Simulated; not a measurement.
# KVP, settings compared

The command:

```bash
dft run input.yaml --threads 1 --pin off --max-ram 2560MiB --backend cpu --events-out ev --progress --plain --runs-dir out
```

The input file (plane waves):

```yaml
crystal:
  lattice:
    - [3.820529, 6.617349, 0.0]
    - [-3.820529, 6.617349, 0.0]
    - [0.0, 0.0, 4.499948]
  atoms:
    - { symbol: K, position: [0.58525, 0.41475, 0.5] }
    - { symbol: K, position: [0.41475, 0.0, 0.5] }
    - { symbol: K, position: [0.0, 0.58525, 0.5] }
    - { symbol: P, position: [0.33333, 0.33334, 0.0] }
    - { symbol: P, position: [0.66667, 0.66666, 0.0] }
    - { symbol: V, position: [0.238, 0.762, 0.0] }
    - { symbol: V, position: [0.762, 0.0, 0.0] }
    - { symbol: V, position: [0.0, 0.238, 0.0] }
    - { symbol: P, position: [0.0, 0.0, 0.5] }
  symmetry: { tolerance: 0.0003 }
kpoints:
  mp_grid: { grid: [3, 3, 4], shift: [0, 0, 0] }
magnetization:
  spin_polarized: false
scf:
  occupations: { method: tetrahedron }
hamiltonian:
  pseudopotentials: { kind: paw }
  xc: r2scan
basis:
  ecutwfc: 500
output:
  forces: true
  stress: true
  eigenvalues: true
  write_density: true
  write_potential: true
  elf: true
  volumetric_format: npy
```

Origin of the cell: a known structure type with other elements, at an estimated volume, so it need not be a known compound.

Output of this run (shortened):

```
Warning: output.forces, output.stress, relax.cell or npt_langevin: where a Kohn–Sham band that disperses or a degenerate level is filled in part under the method tetrahedron, the forces or th […]
Warning: the atoms were moved onto the symmetric positions of the space group found under crystal.symmetry.tolerance 3.0e-4 (fractional; no operation is sought that the atoms, as they stand i […]
band count auto-derived: 51 (N_el = 81.0; filled up to band 41; 50 by the electrons, moments and atoms)
Pseudopotentials: kind: paw
Pseudopotential: K, paw, valence charge 9, recommended cutoff 500 eV (meta_gga), K.paw
Pseudopotential: P, paw, valence charge 5, recommended cutoff 500 eV (meta_gga), P.paw
Pseudopotential: V, paw, valence charge 13, recommended cutoff 500 eV (meta_gga), V.paw
Functional definition: r2SCAN
  exchange = r2scan_x(k0 = k0, k1 = k1, a1 = a1)
  correlation = r2scan_c
Crystal: 9 atoms, lattice volume = 227.533 Å³
[… 14 lines left out …]
Initial density: superposition of atomic densities (neutral atoms: chi_scale 0, normalization atom), corrected by the library's trained network
Functional: x = r2scan, c = r2scan; τ floored in thin density (d = 2e-4 eV/Å³)
SCF iter   1: F=—  HF=-15650.459558 eV  Δρ=1.85e-2  dr2=9.00e-1  dr2_τ=5.14e-2
SCF iter   2: F=—  HF=-15650.592814 eV  Δρ=1.82e-2  dr2=7.77e-1  dr2_τ=4.31e-2  defer=21
SCF iter   3: F=—  HF=-15650.547599 eV  Δρ=8.82e-3  dr2=7.89e-2  dr2_τ=4.40e-3  defer=21
SCF iter   4: F=—  HF=-15650.577229 eV  Δρ=6.51e-3  dr2=3.81e-2  dr2_τ=3.58e-3  defer=21
SCF iter   5: F=—  HF=-15650.608702 eV  Δρ=1.79e-3  dr2=3.54e-3  dr2_τ=2.16e-4  defer=21
[… 2 lines left out …]
SCF iter   8: F=—  HF=-15650.610408 eV  Δρ=9.46e-5  dr2=1.72e-5  dr2_τ=7.85e-7  defer=21
SCF iter   9: F=—  HF=-15650.610224 eV  Δρ=3.46e-5  dr2=2.50e-6  dr2_τ=1.40e-7  defer=21
SCF iter  10: F=—  HF=-15650.610220 eV  Δρ=1.00e-5  dr2=2.49e-7  dr2_τ=9.50e-9  defer=21
SCF iter  11: F=—  HF=-15650.610223 eV  Δρ=7.83e-6  dr2=1.77e-7  dr2_τ=5.26e-9
SCF iter  12: F=-15650.610223 eV  HF=-15650.610223 eV  Δρ=1.50e-6  dr2=8.19e-9  dr2_τ=2.07e-10
SCF 1 converged in 12 iterations: F = -15650.610223 eV  dr2 = 8.19e-9
SCF converged after 12 iterations
Stability not checked: this state was not tested for a lower state beside it, because cold or Methfessel-Paxton smearing, or corrected tetrahedra, fill the levels in a way that the test cannot read (fill_not_monotonic; […]
Free energy (F): -15650.610223 eV
Harris-Foulkes:  -15650.610223 eV  (|F-HF|=3.62e-10)
Internal energy: -15650.599740 eV  (E = F + TS)
E sigma→0 (E₀):  -15650.610223 eV
Entropy (-TS):   -0.010483 eV (-1.165 meV/atom)
Fermi energy:    6.376386 eV
--- Per-component energies (eV) ---
  E_band       = -1143.112050
  E_kinetic    = 1950.823558
  E_local      = -6399.818001  (includes V_loc(G=0)·N_el)
  E_nonlocal   = 10.851376
  E_hartree    = 2608.350931
  E_xc         = -940.563974
  E_vxc        = -1282.085326  (∫ρ·V_xc dr)
  E_paw        = -7457.815264  (= ΣΔE_a)
  E_vpaw       = -716.886830  (= ΣTr[D̂ρ^β])
  E_aug_tail   = 0.000546  (compensation charges beyond the density's cutoff)
  E_vtau       = 77.299212  (kinetic-family band-sum trace: ∫τ·v_τ [+ j·A + Jᵃ·Aᵃ] dr)
  E_ewald      = -5420.770488
  E_core_change = -1.658424  (= ΣΔE_core)
  E_smearing   = -0.010483  (= −TS)
  Σ components = -15650.610223   (vs F -15650.610223, Δ=0.00e0)
--- Forces (eV/Å), atoms counted from 1 ---
[… 4 lines left out …]
  atom   5  P      0.000000     0.000000     0.000000
  atom   6  V     -1.620934    -0.000000     0.000000
  atom   7  V      0.810467     1.403770     0.000000
  atom   8  V      0.810467    -1.403770     0.000000
  atom   9  P      0.000000     0.000000     0.000000
  max |Σ_I F_I| component: 2.50e-16 eV/Å
--- Stress (GPa, compression-positive) ---
      -13.066290       0.000000       0.000000
        0.000000     -13.066290       0.000000
        0.000000       0.000000      -3.881680
  P = ⅓ Tr σ = -10.0048 GPa (-100.048 kbar)
```

The same input was run again with these changes:

1. `hamiltonian.xc` r2scan → revpbe; `crystal.symmetry` { tolerance: 0.0003 } → { detect: false }
2. `accuracy` default → medium; `kpoints.mp_grid.shift` [0, 0, 0] → [0.5, 0.5, 0.5]
3. `hamiltonian.dispersion` default → d4
4. `crystal.lattice` scaled; `scf.max_iter` default → 50

| run | end | SCF iterations | P (GPa) | max force component (eV/Å) | moment (μB) | ΔE(σ→0) (meV/atom) |
| --- | --- | --- | --- | --- | --- | --- |
| base | converged | 12 | -10.00 | 1.621 | – | 0 |
| 1 | converged | 16 | -7.82 | 1.582 | – | – |
| 2 | converged | 19 | -10.00 | 1.640 | – | -3.46 |
| 3 | converged | 12 | -10.40 | 1.620 | – | – |
| 4 | converged | 10 | 2242.80 | 21.091 | – | – |

Energies are compared only where functional, datasets, charge and starting cell are the same.

Not properties of the system: run 4 (a lattice far too small).

Caveats of the base run: forces and stress under tetrahedra may miss the slope of the energy; no spin polarisation, so a magnetic state may lie lower; the k mesh is coarse if the cell is a metal.

Run 1: forces of this functional can be a tenth off on datasets made under PBE.
Run 2: the k mesh keeps only part of the crystal's symmetry.

The base run took 41 s on 1 thread of Arm Neoverse V1, with other jobs on the host, peak memory 0.94 GiB, from the program's own first density.
